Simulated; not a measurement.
In DFT-PBE with PAW potentials, MgAl2Ge2 in the trigonal phase (P-3m1; Mg on 1a, Al on 2d, Ge on 2d) relaxes to a = 4.132 Å, c = 6.814 Å. Mg has 6 nearest neighbours from 2.89 Å (octahedral); Al has 4 nearest neighbours from 2.55 Å (tetrahedral). Its formation energy from the elements is -0.086 eV/atom, with no fitted shifts.

Electronic character: metallic (no gap).

The workflow started from a Materials Project entry (that database holds measured and hypothetical structures alike); the Crystallography Open Database copy checked does not list it. Its standing as an ambient phase is unchecked. The PBE relaxation kept the symmetry of its start; whether a distortion lowers the energy is not shown. The references are the lowest solids computed at this level, not always the standard phases. Spin–orbit coupling is left out wherever it is not named.

Potentials: the earlier of the program's two PAW sets.
